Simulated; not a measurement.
ZnS:
```xyz
4
Lattice="3.8061 0.0000 0.0000 -1.9031 3.2962 0.0000 0.0000 0.0000 6.2447" Properties=species:S:1:pos:R:3 pbc="T T T"
Zn     1.9031     1.0987     6.2432
Zn     0.0000     2.1975     3.1208
S      1.9031     1.0987     3.9058
S      0.0000     2.1975     0.7834
```

Relaxed with r²SCAN.

**Question.** Give charges and volumes of the independent atoms from Bader basins, r²SCAN (plane waves, PAW).

**Answer.** 

```csv
atom,Bader charge (e),Bader volume (Å³)
Zn1,+0.97,13.1
S3,-0.97,26.1
```

Space group P6_3mc (wurtzite). Symmetry was held in the r²SCAN relaxation.

Potentials: the later of the program's two PAW sets.
